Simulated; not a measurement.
Property card for AlB₂

AlB2:
```yaml
crystal:
  lattice:
    - [2.99772, 0.00000, 0.00000]
    - [-1.49886, 2.59610, 0.00000]
    - [0.00000, 0.00000, 3.26342]
  atoms:
    - { symbol: Al, position: [0.00000, 0.00000, 0.00000] }
    - { symbol: B, position: [0.66667, 0.33333, 0.50000] }
    - { symbol: B, position: [0.33333, 0.66667, 0.50000] }
```

Space group P6/mmm (No. 191); conventional cell a = 2.9977 Å, b = 2.9977 Å, c = 3.2634 Å, α = 90.00°, β = 90.00°, γ = 120.00°.

Method: the unnamed program at the PBEsol level (PAW). The cell and atoms are relaxed at this level. Other levels are named where they apply.

**Cell and energy**

Volume per atom: 8.47 Å³
Density: 3.18 g/cm³
Formation energy from the elements (no fitted shifts): -0.068 eV/atom

**Electronic structure**

- Electronic character: metallic (no gap)
- Density of states at the Fermi level: 0.12 states/eV per atom (mean over ±0.08 eV)

**Mechanics**

* **Bulk modulus (Birch–Murnaghan fit)**: 183 GPa
* **Pressure derivative B′**: 4.0
* **Elastic constants (relaxed ions, GPa)**: C11 = 572, C12 = 97.9, C13 = 6.2, C33 = 396, C44 = 45.3
* **Mechanical stability**: stable (all eigenvalues of C positive)
* **Hill bulk and shear moduli**: 190 and 124 GPa
* **Young's modulus**: 306 GPa
* **Poisson's ratio**: 0.23
* **Debye temperature from the elastic constants**: 1010 K

**Phonons**

- Highest zone-centre frequency = 982 cm⁻¹
- Zone-centre stability = no imaginary mode at Γ

The cell was relaxed with PBEsol under the symmetry of its start. As this level gives no gap, shear constants depend on the k-mesh and smearing (Fermi–Dirac, 0.1 eV here). As this level gives no gap, phonon frequencies hold no LO–TO term and depend on the k-mesh and smearing (Fermi–Dirac, 0.1 eV here). The references are the lowest solids computed at this level, not always the standard phases.

Potentials: the earlier of the program's two PAW sets. The files were generated under PBE; for other functionals the program regenerates the frozen cores, and for LDA and PBEsol the local potential too.
